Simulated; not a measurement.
A run. Input:

Input:
```yaml
crystal:
  lattice:
    - [2.5061800064, 0.0, 0.0]
    - [-1.2530900032, 2.170415552, 0.0]
    - [0.0, 0.0, 19.7992394702]
  atoms:
    - { symbol: B, position: [0.0, 0.0, 0.0835264168] }
    - { symbol: N, position: [0.3333333333, 0.6666666667, 0.0836362042] }
    - { symbol: B, position: [0.3333333333, 0.6666666667, 0.2499996445] }
    - { symbol: N, position: [0.6666666667, 0.3333333333, 0.2501109478] }
    - { symbol: B, position: [0.6666666667, 0.3333333333, 0.4163235536] }
    - { symbol: N, position: [0.0, 0.0, 0.416403233] }
    - { symbol: B, position: [0.0, 0.0, 0.5835264168] }
    - { symbol: N, position: [0.6666666667, 0.3333333333, 0.5836362042] }
    - { symbol: B, position: [0.6666666667, 0.3333333333, 0.7499996445] }
    - { symbol: N, position: [0.3333333333, 0.6666666667, 0.7501109478] }
    - { symbol: B, position: [0.3333333333, 0.6666666667, 0.9163235536] }
    - { symbol: N, position: [0.0, 0.0, 0.916403233] }
kpoints:
  mp_grid: { grid: [13, 13, 2] }
basis: { xc_grid: 2 }
hamiltonian:
  xc: pbe
  dispersion: d3bj
  pseudopotentials: { kind: paw }
scf:
  occupations: { method: gaussian, width: 0.01 }
relax:
  f_tol: 0.01
  max_steps: 60
  cell: { stress_tol: 0.03 }
output: { eigenvalues: true }
```

Output (shortened):

```
Pseudopotential: B, paw, valence charge 3
Pseudopotential: N, paw, valence charge 5
Functional definition: PBE
Crystal: 12 atoms, lattice volume = 107.697 Å³
Basis set: ecut = 420 eV, 2089 PW (Γ), exchange–correlation on 36×36×270 points (8 copies of the dense FFT grid, shifted against one another)
Bands: 36, of which v1, the nominal top of the filled ones, is band 24 counted from 1 (23 counted from 0)
Symmetry: 12 space group operations
Space group: P63mc (ITA 186), of the structure as read, at distance tolerance 4.8e-5 Å
k-points: 42 of 338
SCF iter   1: F=—  HF=-3256.114068 eV  |F-HF|=—  |Δ(HF+E_count)|=         —  Δρ=1.68e-3  dr2=1.21e-3  ethr=1.77e-3  ⟨swp⟩=7.7  Hψ=7722  notcnv=0  defer=10
preconditioner: auto → none
SCF iter   2: F=—  HF=-3256.118227 eV  |F-HF|=—  |Δ(HF+E_count)|=   4.16e-3  Δρ=7.76e-4  dr2=1.62e-4  ethr=2.52e-6  ⟨swp⟩=2.5  Hψ=3109  notcnv=0  defer=244
SCF iter   3: F=—  HF=-3256.119322 eV  |F-HF|=—  |Δ(HF+E_count)|=   1.10e-3  Δρ=2.49e-4  dr2=2.91e-5  ethr=3.38e-7  ⟨swp⟩=2.0  Hψ=2404  notcnv=0  defer=244
SCF iter   4: F=—  HF=-3256.119423 eV  |F-HF|=—  |Δ(HF+E_count)|=   1.01e-4  Δρ=4.80e-5  dr2=6.88e-6  ethr=6.06e-8  ⟨swp⟩=2.0  Hψ=2331  notcnv=0  defer=244
SCF iter   5: F=—  HF=-3256.119422 eV  |F-HF|=—  |Δ(HF+E_count)|=   8.01e-7  Δρ=1.80e-5  dr2=1.92e-7  ethr=1.43e-8  ⟨swp⟩=2.0  Hψ=1904  notcnv=0  defer=244
SCF iter   6: F=-3256.119423 eV  HF=-3256.119423 eV  |F-HF|=5.55e-10  |Δ(HF+E_count)|=   2.27e-7  Δρ=2.93e-6  dr2=7.95e-9  ethr=2.08e-10  ⟨swp⟩=14.7  Hψ=8151  notcnv=0
SCF 1 converged in 6 iterations: F = -3256.119423 eV  dr2 = 7.95e-9
relax step   1: F+E_penalty+E_count = -3256.11942256 eV  Δ(F+E_penalty+E_count) = +0.000e0 eV  max|allowed force component| = 2.076e-4 eV/Å  Δτ_max = 0.0000 Å  P = +0.007 GPa  Ω = 107.697 Å³  (6 SCF iters, dr2 threshold 1.00e-7 eV, accepted)
Crystal: 12 atoms, lattice volume = 107.697 Å³
iter 1 solved again at ethr=4.88e-8 eV; its pass at ethr=3.10e-3 eV (dr2=2.34e-5 eV) is discarded
SCF iter   1: F=—  HF=-3256.119441 eV  |F-HF|=—  |Δ(HF+E_count)|=         —  Δρ=2.98e-6  dr2=8.16e-9  ethr=4.88e-8  ⟨swp⟩=4.3  Hψ=12500  notcnv=0  defer=11
preconditioner: auto → none
SCF iter   2: F=—  HF=-3256.119423 eV  |F-HF|=—  |Δ(HF+E_count)|=   1.89e-5  Δρ=1.20e-6  dr2=1.19e-9  ethr=1.70e-11  ⟨swp⟩=2.4  Hψ=2635  notcnv=0  defer=11
SCF iter   3: F=—  HF=-3256.119423 eV  |F-HF|=—  |Δ(HF+E_count)|=  8.87e-10  Δρ=5.30e-7  dr2=2.74e-10  ethr=2.48e-12  ⟨swp⟩=2.1  Hψ=2077  notcnv=0  defer=11
iter 4 did not close the SCF: its close was put off for the readings that it lacked (scf_convergence_deferred on its scf_iter line)
SCF iter   4: F=-3256.119423 eV  HF=-3256.119423 eV  |F-HF|=5.00e-12  |Δ(HF+E_count)|=  2.40e-10  Δρ=1.33e-7  dr2=2.95e-11  ethr=1.00e-12  ⟨swp⟩=2.3  Hψ=2001  notcnv=0  defer=11
iter 5 did not close the SCF: its close was put off for the readings that it lacked (scf_convergence_deferred on its scf_iter line)
SCF iter   5: F=-3256.119423 eV  HF=-3256.119423 eV  |F-HF|=0.00e0  |Δ(HF+E_count)|=  8.19e-12  Δρ=3.26e-8  dr2=1.13e-12  ethr=1.00e-12  ⟨swp⟩=1.0  Hψ=1497  notcnv=0  defer=11
iter 6 did not close the SCF: its close was put off for the readings that it lacked (scf_convergence_deferred on its scf_iter line)
SCF iter   6: F=-3256.119423 eV  HF=-3256.119423 eV  |F-HF|=9.09e-13  |Δ(HF+E_count)|=  9.09e-13  Δρ=1.14e-8  dr2=1.16e-13  ethr=1.00e-12  ⟨swp⟩=1.0  Hψ=1497  notcnv=0  defer=11
iter 7 did not close the SCF: its close was put off for the readings that it lacked (scf_convergence_deferred on its scf_iter line)
SCF iter   7: F=-3256.119423 eV  HF=-3256.119423 eV  |F-HF|=1.36e-12  |Δ(HF+E_count)|=  9.09e-13  Δρ=2.43e-9  dr2=7.73e-15  ethr=1.00e-12  ⟨swp⟩=1.0  Hψ=1497  notcnv=0  defer=11
SCF iter   8: F=-3256.119423 eV  HF=-3256.119423 eV  |F-HF|=1.36e-12  |Δ(HF+E_count)|=  1.82e-12  Δρ=1.76e-9  dr2=3.70e-15  ethr=1.00e-12  ⟨swp⟩=4.0  Hψ=3708  notcnv=0
SCF 2 converged in 8 iterations: F = -3256.119423 eV  dr2 = 3.70e-15
relax step   2: F+E_penalty+E_count = -3256.11942256 eV  Δ(F+E_penalty+E_count) = -3.165e-9 eV  max|allowed force component| = 1.858e-4 eV/Å  Δτ_max = 0.0000 Å  P = +0.007 GPa  Ω = 107.697 Å³  stress off target by 1.38e-2 GPa  SCF on the basis re-selected at …
basis re-selected at this cell: Δ(F+E_penalty+E_count) = -3.165e-9 eV, ΔP = +0.000 GPa vs the last step
the relaxation is at rest under the 12 symmetry operations that the run kept from its start: a minimum is not shown …
SCF converged after 8 iterations
Stability not checked: this state was not tested for a lower state beside it, because too few of the mixer's solves of this state at the end of the SCF gave a …
Free energy (F): -3256.119423 eV
Harris-Foulkes:  -3256.119423 eV  (|F-HF|=1.36e-12)
Internal energy: -3256.119423 eV  (E = F + TS)
E sigma→0 (E₀):  -3256.119423 eV
Fermi energy:    6.953419 eV
--- Per-component energies (eV) ---
  E_band       = -111.360576
  E_kinetic    = 1099.961565
  E_local      = -2058.733301  (includes V_loc(G=0)·N_el)
  E_nonlocal   = 346.814558
  E_hartree    = 661.942362
  E_xc         = -553.171695
  E_vxc        = -686.311645  (∫ρ·V_xc dr)
  E_paw        = -1240.837073  (= ΣΔE_a)
  E_vpaw       = -136.977084  (= ΣTr[D̂ρ^β])
  E_aug_tail   = 0.000606  (compensation charges beyond the density's cutoff)
  E_ewald      = -1510.392154
  E_disp       = -1.704291  (pairwise vdW)
  E_smearing   =  0.000000  (= −TS)
  E_closure    = 0.000000  (closes the sum)
  Σ components = -3256.119423   (vs F -3256.119423, Δ=0.00e0)
  [band-id]    e_kinetic+e_local+e_nonlocal+2·e_hartree+e_vxc+e_vpaw+e_augmentation_tail = -111.360577   (vs E_band -111.360576, Δ=-1.43e-7)
--- Forces (eV/Å), atoms counted from 1 ---
  atom   1  B      0.00000000     0.00000000    -0.00001129
  atom   2  N      0.00000000     0.00000000    -0.00006525
  atom   3  B      0.00000000     0.00000000     0.00000206
  atom   4  N      0.00000000     0.00000000    -0.00002297
  atom   5  B      0.00000000     0.00000000    -0.00008863
  atom   6  N      0.00000000     0.00000000     0.00018574
  atom   7  B      0.00000000     0.00000000    -0.00001129
  atom   8  N      0.00000000     0.00000000    -0.00006525
  atom   9  B      0.00000000     0.00000000     0.00000206
  atom  10  N      0.00000000     0.00000000    -0.00002297
  atom  11  B      0.00000000     0.00000000    -0.00008863
  atom  12  N      0.00000000     0.00000000     0.00018574
  max |Σ_I F_I| component: 6.46e-7 eV/Å
--- Stress (GPa, compression-positive) ---
        0.013766       0.000000       0.000000
        0.000000       0.013766       0.000000
        0.000000       0.000000      -0.006196
  P = ⅓ Tr σ = 0.0071 GPa (0.071 kbar)
--- Band table (eV; the first three rows and the last of 42) ---
  k-point 0: bands = ["-12.9995", "-12.9454", "-12.9035", "-12.7886", "-12.7457", "-12.6846", "-1.4310", "-0.9899", "-0.9516", "0.0737", "0.1165", "0.7476", "3.4362", "3.4362", "3.4367", "3.4367", "3.4762", "3.4762", "3.4770", "3.4770", "3.5167", "3.5167", …
  k-point 1: bands = ["-12.9813", "-12.9813", "-12.8471", "-12.8471", "-12.7054", "-12.7054", "-1.3115", "-1.3115", "-0.4677", "-0.4677", "0.5617", "0.5617", "3.4362", "3.4362", "3.4362", "3.4362", "3.4763", "3.4763", "3.4763", "3.4763", "3.5166", "3.5166", …
  k-point 2: bands = ["-12.8838", "-12.8307", "-12.7887", "-12.6758", "-12.6329", "-12.5729", "-1.2716", "-0.8344", "-0.7960", "0.2203", "0.2632", "0.8894", "2.9571", "2.9581", "2.9968", "2.9992", "3.0374", "3.0393", "3.2135", "3.2143", "3.2543", "3.2558", …
  k-point 41: bands = ["-9.2915", "-9.2915", "-9.2486", "-9.2486", "-9.2063", "-9.2063", "-3.2101", "-3.2101", "-3.1600", "-3.1600", "-3.1063", "-3.1063", "-2.1775", "-2.1775", "-2.1326", "-2.1326", "-2.0900", "-2.0900", "4.4617", "4.4617", "4.6717", …
--- Relaxed structure (1 steps of the walk, 1 accepted, 1 SCFs on fresh bases) ---
  F+E_penalty+E_count = -3256.11942256 eV   max|allowed force component| = 1.858e-4 eV/Å   (the final SCF, on the basis selected at the relaxed cell)
  cell:  # Å, volume = 107.6970 Å³
    - [2.5061800064005504, 0.0, 0.0]
    - [-1.2530900032002752, 2.1704155519995236, 0.0]
    - [0.0, 0.0, 19.7992394702]
  atoms:
    - { symbol: B, position: [0.0, 0.0, 0.08352641680000002] }
    - { symbol: N, position: [0.3333333333333333, 0.6666666666666666, 0.08363620420000001] }
    - { symbol: B, position: [0.3333333333333333, 0.6666666666666666, 0.24999964450000003] }
    - { symbol: N, position: [0.6666666666666666, 0.3333333333333333, 0.2501109478] }
    - { symbol: B, position: [0.6666666666666666, 0.3333333333333333, 0.41632355360000006] }
    - { symbol: N, position: [0.0, 0.0, 0.416403233] }
    - { symbol: B, position: [0.0, 0.0, 0.5835264168] }
    - { symbol: N, position: [0.6666666666666666, 0.3333333333333333, 0.5836362042] }
    - { symbol: B, position: [0.6666666666666666, 0.3333333333333333, 0.7499996445] }
    - { symbol: N, position: [0.3333333333333333, 0.6666666666666666, 0.7501109478] }
    - { symbol: B, position: [0.3333333333333333, 0.6666666666666666, 0.9163235536] }
    - { symbol: N, position: [0.0, 0.0, 0.916403233] }
```

Cost: around 30 core-seconds (rough) on shared cores.

Space group P6_3mc. The start of the workflow was typed in or built on a structure type. Its sites differ from those of the usual phase in this space group: another stacking or structure type. The cell was relaxed with PBE+D3(BJ) under the symmetry of its start; its stability against distortions is not shown here.

Potentials: the later of the program's two PAW sets.

The program is a plane-wave DFT code.
